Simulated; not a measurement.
Input:

Input:
```yaml
crystal:
  lattice:
    - [4.0143098014, 0.0, 0.0]
    - [0.0, 4.0143098014, 0.0]
    - [0.0, 0.0, 4.0143098014]
  atoms:
    - { symbol: Ga, position: [0.0, 0.0, 0.0] }
    - { symbol: Rh, position: [0.0, 0.5, 0.5] }
    - { symbol: Rh, position: [0.5, 0.0, 0.5] }
    - { symbol: Rh, position: [0.5, 0.5, 0.0] }
    - { symbol: C, position: [0.5, 0.5, 0.5] }
kpoints:
  mp_grid: { grid: [15, 15, 15] }
hamiltonian:
  xc: r2scan
  pseudopotentials: { paw: { folder: ./paw }, kind: paw }
scf:
  occupations: { method: fermi_dirac, width: 0.1 }
elastic: { mode: relaxed_ion, stencil: two_point, amplitude: 0.005, f_tol: 0.0005 }
```

Output (shortened):

```
Pseudopotential: Ga, paw, valence charge 13
Pseudopotential: Rh, paw, valence charge 17
Pseudopotential: C, paw, valence charge 4
Functional definition: r2SCAN
Crystal: 5 atoms, lattice volume = 64.689 Å³
Basis set: ecut = 500 eV, 1647 PW (Γ), exchange–correlation on 120×120×120 points (64 copies of the dense FFT grid, shifted against one another)
Bands: 41, of which v1, the nominal top of the filled ones, is band 34 counted from 1 (33 counted from 0)
Symmetry: 48 space group operations
Space group: Pm-3m (ITA 221), of the structure as read, at distance tolerance 4.0e-5 Å
k-points: 120 of 3375
the search or the solves at the SCF's close seem to have found levels that the self-consistency loop had missed (the run counts 1) …
SCF 1 converged in 15 iterations: F = -23288.555372 eV  dr2 = 1.02e-14
Crystal: 5 atoms, lattice volume = 64.689 Å³
SCF 2 converged in 2 iterations: F = -23288.555372 eV  dr2 = 3.16e-15
Crystal: 5 atoms, lattice volume = 64.366 Å³
Symmetry: 16 space group operations
k-points: 288 of 3375
SCF 3 converged in 13 iterations: F = -23288.553222 eV  dr2 = 5.42e-14
Crystal: 5 atoms, lattice volume = 65.013 Å³
Basis set: ecut = 500 eV, 1663 PW (Γ), exchange–correlation on 120×120×120 points (64 copies of the dense FFT grid, shifted against one another)
SCF 4 converged in 11 iterations: F = -23288.553590 eV  dr2 = 1.60e-14
Crystal: 5 atoms, lattice volume = 64.689 Å³
Symmetry: 8 space group operations
k-points: 512 of 3375
SCF 5 converged in 12 iterations: F = -23288.555048 eV  dr2 = 1.73e-14
Crystal: 5 atoms, lattice volume = 64.689 Å³
SCF 6 converged in 10 iterations: F = -23288.555048 eV  dr2 = 2.58e-14
SCF converged after 2 iterations
Free energy (F): -23288.555372 eV
Harris-Foulkes:  -23288.555372 eV  (|F-HF|=3.64e-12)
Internal energy: -23288.506135 eV  (E = F + TS)
E sigma→0 (E₀):  -23288.530753 eV
Entropy (-TS):   -0.049236 eV (-9.847 meV/atom)
Fermi energy:    18.543303 eV
--- Per-component energies (eV) ---
  E_band       = -405.484097
  E_kinetic    = 1811.928800
  E_local      = -6170.496614  (includes V_loc(G=0)·N_el)
  E_nonlocal   = 835.094131
  E_hartree    = 2672.708770
  E_xc         = -687.780706
  E_vxc        = -971.162553  (∫ρ·V_xc dr)
  E_paw        = -12977.953927  (= ΣΔE_a)
  E_vpaw       = -1322.181650  (= ΣTr[D̂ρ^β])
  E_aug_tail   = -0.000400  (compensation charges beyond the density's cutoff)
  E_vtau       = 65.916648  (kinetic-family band-sum trace: ∫τ·v_τ [+ j·A + Jᵃ·Aᵃ] dr)
  E_ewald      = -8770.218483
  E_core_change = -1.787706  (= ΣΔE_core)
  E_smearing   = -0.049236  (= −TS)
  E_closure    =  0.000000  (closes the sum)
  Σ components = -23288.555372   (vs F -23288.555372, Δ=0.00e0)
--- Forces (eV/Å), atoms counted from 1 ---
  atom   1  Ga     0.00000000     0.00000000     0.00000000
  atom   2  Rh     0.00000000     0.00000000     0.00000000
  atom   3  Rh     0.00000000     0.00000000     0.00000000
  atom   4  Rh     0.00000000     0.00000000     0.00000000
  atom   5  C      0.00000000     0.00000000     0.00000000
  max |Σ_I F_I| component: 0.0 eV/Å
--- Stress (GPa, compression-positive) ---
        0.074046       0.000000       0.000000
        0.000000       0.074046       0.000000
        0.000000       0.000000       0.074046
  P = ⅓ Tr σ = 0.0740 GPa (0.740 kbar)
--- Band table (eV; the first three rows and the last of 120) ---
  k-point 0: bands = ["-62.5838", "-62.5177", "-62.5177", "-30.1566", "-30.1566", "-30.1566", "-29.4524", "-29.4524", "-29.4524", "-29.4431", "-29.4431", "-29.4431", "2.6405", "2.6405", "2.6492", "2.6492", "2.6492", "3.0957", "9.0572", "13.2399", "13.2399", …
  k-point 1: bands = ["-62.5832", "-62.5183", "-62.5177", "-30.1557", "-30.1557", "-30.1551", "-29.4543", "-29.4528", "-29.4528", "-29.4436", "-29.4436", "-29.4432", "2.6411", "2.6420", "2.6494", "2.6498", "2.6498", "3.1314", "9.0966", "13.2339", "13.2339", …
  k-point 2: bands = ["-62.5813", "-62.5202", "-62.5177", "-30.1534", "-30.1534", "-30.1509", "-29.4597", "-29.4540", "-29.4540", "-29.4449", "-29.4449", "-29.4437", "2.6426", "2.6462", "2.6498", "2.6513", "2.6513", "3.2351", "9.2121", "13.2181", "13.2181", …
  k-point 119: bands = ["-62.5401", "-62.5394", "-62.5394", "-30.4375", "-29.9567", "-29.9567", "-29.6036", "-29.6032", "-29.6032", "-29.3383", "-29.3383", "-29.3378", "2.6376", "2.6376", "2.6376", "2.6876", "2.6876", "6.5825", "9.7409", "9.7409", "9.7803", …
--- Elastic constants: 2 strain directions × 2 members + reference (group order 48) ---
  dense FFT box of the reference and of every strained cell: 30×30×30
  strains applied: 11, 23; error gains: componentwise 1.00 (the most a stress slope's error grows in a printed constant), spectral 1.73 (1 for all six strains …
  C = ∂σ_k/∂η_j (tension-positive GPa; Voigt order 11 22 33 23 13 12):
       389.691    162.971    162.971      0.000      0.000      0.000
       162.971    389.691    162.971      0.000      0.000      0.000
       162.971    162.971    389.691      0.000      0.000      0.000
         0.000      0.000      0.000     64.161      0.000      0.000
         0.000      0.000      0.000      0.000     64.161      0.000
         0.000      0.000      0.000      0.000      0.000     64.161
  reference stress σ⁰ (GPa):     -0.074     -0.074     -0.074      0.000      0.000      0.000
  moduli (Voigt/Reuss/Hill, GPa): K = 238.54/238.54/238.54   G = 83.84/77.64/80.74   E = 217.66   ν = 0.348
  mechanically stable: yes (min eigenvalue of sym C = 64.16 GPa)
  strain η (Voigt 11):  stress-route row diagonal C_11 = 389.69 GPa, energy-path curvature d²(F+E_count+ΔE)/dδ²/Ω₀ = 389.71 GPa
         δ    σ_11 (GPa)             F (eV)   n_scf  n_hpsi   n_pw
    -5.000e-3      -2.0728      -23288.5532219      13  288169   1659   relax 0 steps, max|allowed force component| 0.0 eV/Å
     5.000e-3       1.8241      -23288.5535898      11  240787   1675   relax 0 steps, max|allowed force component| 0.0 eV/Å
  strain η (Voigt 23):  stress-route row diagonal C_44 = 64.16 GPa, energy-path curvature d²(F+E_count+ΔE)/dδ²/Ω₀ = 64.14 GPa
         δ    σ_23 (GPa)             F (eV)   n_scf  n_hpsi   n_pw
    -5.000e-3      -0.3208      -23288.5550482      12  460201   1664   relax 0 steps, max|allowed force component| 0.0 eV/Å
     5.000e-3       0.3208      -23288.5550482      10  400036   1664   relax 0 steps, max|allowed force component| 0.0 eV/Å
```

Cost: roughly 8 core-minutes on shared cores.

The start of the workflow was typed in or built on a structure type; neither database checked (COD, Materials Project) lists it. Its standing as an ambient phase is unchecked. The r²SCAN relaxation kept the symmetry of its start; its stability against distortions is not shown here. The run is not spin-polarised. As this level gives no gap, shear constants depend on the k-mesh and smearing (Fermi–Dirac, 0.1 eV here). Scalar-relativistic: spin–orbit coupling is off unless named, which matters more the heavier the elements.

Potentials: the earlier of the program's two PAW sets. The files were generated under PBE; for other functionals the program regenerates the frozen cores, and for LDA and PBEsol the local potential too.

The program is a plane-wave DFT code.
